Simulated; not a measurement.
According to DFT-PBEsol with PAW potentials, ZrW$_{2}$ in the cubic Laves (MgCu2 type) structure (Fd-3m) relaxes to a = 7.579 Å. Its formation energy from the elements is -0.14 eV/atom, with no fitted shifts.

Electronic character: metallic (no gap). Gap from PBEsol with spin–orbit coupling: none (metallic).

An equation-of-state fit gives a bulk modulus of 2270 kbar. The relaxed-ion elastic constants in GPa are C11 = 330, C12 = 175, C44 = 98.5. The elastic constants imply a Debye temperature near 321 K. Bader charges are Zr +1.35, W -0.67 e.

The workflow started from an entry of the Crystallography Open Database (COD). Whether it is the stable phase at ambient conditions was not checked. The cell was relaxed with PBEsol under the symmetry of its start; whether a distortion lowers the energy is not shown. The run is not spin-polarised. As this level gives no gap, shear constants depend on the k-mesh and smearing (Fermi–Dirac, 0.1 eV here). The references are the lowest solids computed at this level, not always the standard phases. Scalar-relativistic: spin–orbit coupling is off unless named, which matters more the heavier the elements.

Potentials: the later of the program's two PAW sets.
